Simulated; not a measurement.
Name crystals whose computed values (plane-wave PAW PBE) fall in these windows: electron conductivity mass (mₑ) 8.2 to 10; B₀ by P(V) fit (GPa) 85 to 110.



```json
[
 {"crystal": "CoF2, rutile", "electron conductivity mass (mₑ)": "9.3", "B₀ by P(V) fit (GPa)": "99.0"}
]
```
Others may fit too.

Spin orders computed, not proven ground states: CoF2, rutile antiferromagnetic. Standing as an ambient phase not checked: CoF2, rutile. The cell was relaxed under the symmetry of its start. No Hubbard U is applied.

Potentials: the later of the program's two PAW sets.
